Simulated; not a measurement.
Input and command of a calculation (plane waves; scalar-relativistic PAW potentials unless the input names others):

```yaml
crystal:
  lattice:
    - [6.1819638566, 0.0, 0.0]
    - [0.0, 2.9315183615, 0.0]
    - [0.0, 0.0, 7.2328778087]
  atoms:
    - { symbol: Sc, position: [0.251314946, 0.25, 0.8840902719] }
    - { symbol: Sc, position: [0.748685054, 0.75, 0.1159097281] }
    - { symbol: Sc, position: [0.751314946, 0.25, 0.6159097281] }
    - { symbol: Sc, position: [0.248685054, 0.75, 0.3840902719] }
    - { symbol: F, position: [0.4417938577, 0.25, 0.137064946] }
    - { symbol: F, position: [0.5582061423, 0.75, 0.862935054] }
    - { symbol: F, position: [0.9417938577, 0.25, 0.362935054] }
    - { symbol: F, position: [0.0582061423, 0.75, 0.637064946] }
    - { symbol: F, position: [0.6046426991, 0.75, 0.389566915] }
    - { symbol: F, position: [0.3953573009, 0.25, 0.610433085] }
    - { symbol: F, position: [0.1046426991, 0.75, 0.110433085] }
    - { symbol: F, position: [0.8953573009, 0.25, 0.889566915] }
basis:
  ecutwfc: 500
kpoints:
  mp_grid: { grid: [6, 10, 6] }
hamiltonian:
  xc: r2scan
  hubbard: { sites: [{ species: Sc, l: d, u_eff: 6.0 }], double_counting: amf }
scf:
  occupations: { method: gaussian, width: 0.1 }
output:
  forces: true
  eigenvalues: true
  stress: true
```

```bash
dft run input.yaml --threads 2 --pin off --max-ram 5120MiB --backend cpu --events-out ev --progress --plain --runs-dir out
```

Abridged log:
```
Basis set: ecut = 500 eV, 3359 PW (Γ), exchange–correlation on 192×96×216 points (64 copies of the dense FFT grid, shifted against one another)
Bands: 62, of which v1, the nominal top of the filled ones, is band 50 counted from 1 (49 counted from 0)
Symmetry: 8 space group operations
k-points: 96 of 360
SCF iter   1: F=—  HF=-15070.253103 eV  |F-HF|=—  |Δ(HF+E_count)|=         —  Δρ=1.93e-1  dr2=5.16e1  dr2_τ=9.63e-1  ethr=3.10e-3  ⟨swp⟩=5.0  Hψ=20792  notcnv=0
SCF iter   2: F=—  HF=-15061.869408 eV  |F-HF|=—  |Δ(HF+E_count)|=    8.38e0  Δρ=6.34e-2  dr2=4.58e0  dr2_τ=7.98e-1  ethr=3.10e-3  ⟨swp⟩=4.1  Hψ=13916  notcnv=0  defer=362
SCF iter   3: F=—  HF=-15062.650820 eV  |F-HF|=—  |Δ(HF+E_count)|=   7.81e-1  Δρ=3.17e-2  dr2=1.66e0  dr2_τ=3.77e-2  ethr=3.10e-3  ⟨swp⟩=4.1  Hψ=12653  notcnv=0  defer=468
SCF iter   4: F=—  HF=-15062.829339 eV  |F-HF|=—  |Δ(HF+E_count)|=   1.79e-1  Δρ=7.41e-3  dr2=1.15e-1  dr2_τ=5.74e-3  ethr=1.66e-3  ⟨swp⟩=4.9  Hψ=12823  notcnv=0  defer=536
SCF iter   5: F=—  HF=-15062.824041 eV  |F-HF|=—  |Δ(HF+E_count)|=   5.30e-3  Δρ=3.42e-3  dr2=1.35e-2  dr2_τ=9.60e-4  ethr=1.15e-4  ⟨swp⟩=2.4  Hψ=9516  notcnv=0  defer=639
SCF iter   6: F=—  HF=-15062.825772 eV  |F-HF|=—  |Δ(HF+E_count)|=   1.73e-3  Δρ=1.86e-3  dr2=2.50e-3  dr2_τ=2.72e-4  ethr=1.35e-5  ⟨swp⟩=2.0  Hψ=9070  notcnv=0  defer=637
SCF iter   7: F=—  HF=-15062.825260 eV  |F-HF|=—  |Δ(HF+E_count)|=   5.12e-4  Δρ=4.11e-4  dr2=1.33e-4  dr2_τ=1.49e-5  ethr=2.50e-6  ⟨swp⟩=2.0  Hψ=8583  notcnv=0  defer=637
SCF iter   8: F=—  HF=-15062.825329 eV  |F-HF|=—  |Δ(HF+E_count)|=   6.87e-5  Δρ=7.28e-5  dr2=4.30e-6  dr2_τ=3.92e-7  ethr=1.33e-7  ⟨swp⟩=2.0  Hψ=9040  notcnv=0  defer=637
SCF iter   9: F=—  HF=-15062.825335 eV  |F-HF|=—  |Δ(HF+E_count)|=   6.21e-6  Δρ=2.05e-5  dr2=3.62e-7  dr2_τ=2.18e-8  ethr=4.30e-9  ⟨swp⟩=2.2  Hψ=10102  notcnv=0  defer=637
SCF iter  10: F=-15062.825335 eV  HF=-15062.825335 eV  |F-HF|=1.11e-8  |Δ(HF+E_count)|=   5.72e-7  Δρ=8.30e-6  dr2=6.11e-8  dr2_τ=3.15e-9  ethr=1.00e-10  ⟨swp⟩=12.0  Hψ=27995  notcnv=0
SCF 1 converged in 10 iterations: F = -15062.825335 eV  dr2 = 6.11e-8
SCF converged after 10 iterations
Free energy (F): -15062.825335 eV
Harris-Foulkes:  -15062.825335 eV  (|F-HF|=1.11e-8)
Internal energy: -15062.825100 eV  (E = F + TS)
E sigma→0 (E₀):  -15062.825218 eV
Entropy (-TS):   -0.000236 eV (-0.020 meV/atom)
Fermi energy:    11.485163 eV
DFT+U double counting: amf (around mean field; hamiltonian.hubbard.double_counting)
--- Forces (eV/Å), atoms counted from 1 ---
  atom   1  Sc    -0.04562037     0.00000000    -0.07051707
  atom   2  Sc     0.04562037     0.00000000     0.07051707
  atom   3  Sc    -0.04562037     0.00000000     0.07051707
  atom   4  Sc     0.04562037     0.00000000    -0.07051707
  atom   5  F      0.02340389     0.00000000     0.19169685
  atom   6  F     -0.02340389     0.00000000    -0.19169685
  atom   7  F      0.02340389     0.00000000    -0.19169685
  atom   8  F     -0.02340389     0.00000000     0.19169685
  atom   9  F      0.05065056     0.00000000     0.09185375
  atom  10  F     -0.05065056     0.00000000    -0.09185375
  atom  11  F      0.05065056     0.00000000    -0.09185375
  atom  12  F     -0.05065056     0.00000000     0.09185375
--- Stress (GPa, compression-positive) ---
        0.901283       0.000000       0.000000
        0.000000      -1.070731       0.000000
        0.000000       0.000000       0.900052
  P = ⅓ Tr σ = 0.2435 GPa (2.435 kbar)
Occupation matrices written to <dir>
```

Apart from outputs, empty bands and the relaxation, which only the reference makes, the input differs from a reference run on usual settings in hamiltonian.hubbard: not typed → {"sites": [{"species": "Sc", "l": "d", "u_eff": 6.0}], "double_counting": "amf"}. The reference, at the same geometry, ended its own course with pressure 0.02 GPa, largest force 0.004 eV/Å, no gap on the mesh. This run converged in 10 SCF iterations with an energy at zero smearing 283 meV/atom below the reference's (the Hamiltonian itself differs), pressure 0.24 GPa, largest force 0.193 eV/Å, no gap on the mesh.

It took 2.4 min on 2 threads of Arm Neoverse N1, with other jobs on the host, peak memory 1.8 GiB.